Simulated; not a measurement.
# Zone-centre phonons of CdPd: input and output

The calculation used an electronic-structure code, DFT PBEsol, scalar-relativistic, plane waves, PAW.

Launched with:
```bash
dft run input.yaml --threads 1 --pin off --max-ram 3072MiB --backend cpu --events-out ev --progress --plain --runs-dir out
```

Input (bare energies are in eV):
```yaml
crystal:
  lattice:
    - [3.008438186, 0.0, 0.0]
    - [0.0, 3.008438186, 0.0]
    - [0.0, 0.0, 3.6431840765]
  atoms:
    - { symbol: Cd, position: [0.0, 0.0, 0.0] }
    - { symbol: Pd, position: [0.5, 0.5, 0.5] }
basis:
  ecutwfc: 420
kpoints:
  mp_grid: { grid: [14, 14, 12] }
hamiltonian:
  xc: pbesol
scf:
  occupations: { method: fermi_dirac, width: 0.15 }
output:
  eigenvalues: true
phonons:
  method: dfpt
  eigenvectors: true
```

Results section of the output:
```
--- Phonons (Γ-DFPT): 4 representative perturbations + reference, on 448 of 2352 k-points (Σ response iterations 15) ---
  k mesh reduced under 8 symmetry operations, with k and −k counted as one. Each operation leaves every solved displacement unchanged or reverses it
  ASR residual: 3.735e-4 → 0.000e0 eV/Å²; symmetrization residual: 2.422e-5 eV/Å²
  ASR residual per site (eV/Å²): 1.08e-4 3.73e-4
  Γ frequencies (cm⁻¹): 0.00 0.00 0.00 150.53 150.53 185.24
  non-analytic LO–TO correction: not included (Born effective charges unavailable; polar crystals: no LO–TO splitting at Γ)
```

The run took 4.5 min on 1 thread of Arm Neoverse N1, with other jobs on the host, peak memory 1.1 GiB.

In a metal, frequencies and elastic constants depend on the k mesh and the smearing, soft modes and shear constants most.